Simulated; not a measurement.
Rb2HgBr3: balancing the decomposition

Method: DFT PBE, scalar-relativistic, plane waves, PAW. All cells share a 420 eV cutoff and Γ-centred k meshes spaced at most about 0.3 Å⁻¹ (about 0.25 or finer for metals, 2π included). No spin polarisation.

The zero of energy is the elements' standard structures at the same level; no fitted shifts are applied. The references include crystalline Br and crystalline Hg.

Temperature and zero-point effects are left out. No dispersion correction is applied, so the spacing and binding between layers, chains or molecules are poorly described (HgBr I4/mmm). These runs have no spin–orbit coupling, which can matter for Hg. In Rb2HgBr3 P6/mmm an odd number of electrons in the primitive cell allows no gap without spin; a larger cell or a magnetic state could open one. A magnetic state wasn't ruled out in cells without spin, among them Rb2HgBr3 P6/mmm. The reference form of Br is held partly by dispersion forces, which this level lacks.

A trial structure of Rb2HgBr3 (reached from: CeB2Ru3 type (P6/mmm); relaxed: space group P6/mmm (No. 191), a = 8.403 Å, c = 4.949 Å) has a formation energy of -0.976 eV/atom. At its composition the lowest mixture among the elements and 9 reference phases computed alike (known compounds that weren't computed, and may change it: Rb3Hg20) consists of these:

```tsv
phase	source	ΔE_f (eV/atom)
HgBr (I4/mmm)	Materials Project	-0.439
RbBr (Fm-3m)	textbook type	-1.770
```

Problem. Write the balanced decomposition and find its energy per atom, per formula unit and per mole of formula units.

Solution. Balancing Rb, Hg and Br gives Rb2HgBr3 → HgBr + 2 RbBr. The left side holds 6 atoms, and the products take 2/6 (HgBr) and 4/6 (RbBr) of them. The mixture therefore lies at 2/6 × (-0.439) + 4/6 × (-1.770) = -1.326 eV/atom. The reaction energy is -1.326 − (-0.976) = -0.350 eV/atom. Times 6 atoms that is -2.100 eV per Rb2HgBr3, and times 96.485 it is -203 kJ per mole of Rb2HgBr3. Decomposition is downhill, so the trial structure is unstable against this mixture.
